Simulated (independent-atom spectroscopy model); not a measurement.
**Bi₂Rh: neutron scattering length density**

Material: Bi₂Rh, density 11.942 g/cm³ (from a cell in the Crystallography Open Database). Computed from tabulated neutron scattering lengths and cross sections; absorption goes as the wavelength, and magnetic scattering is left out. The compound holds a resonant absorber, so the scattering length and the 1/v rule are uncertain.

Wavelength 2.5 Å.

```
Scattering length density                                : 3.17 × 10⁻⁶ Å⁻²
Critical q                                               : 0.0126 Å⁻¹
Absorption coefficient                                   : 2.78 cm⁻¹
Incoherent coefficient                                   : 0.00437 cm⁻¹
N × coherent cross section (no crystal structure)        : 0.313 cm⁻¹
1/e length, absorption and incoherent                    : 3.59 mm
X-ray scattering length density at Cu Kα (rₑNΣf₁, Henke) : 79.3 × 10⁻⁶ Å⁻²
```
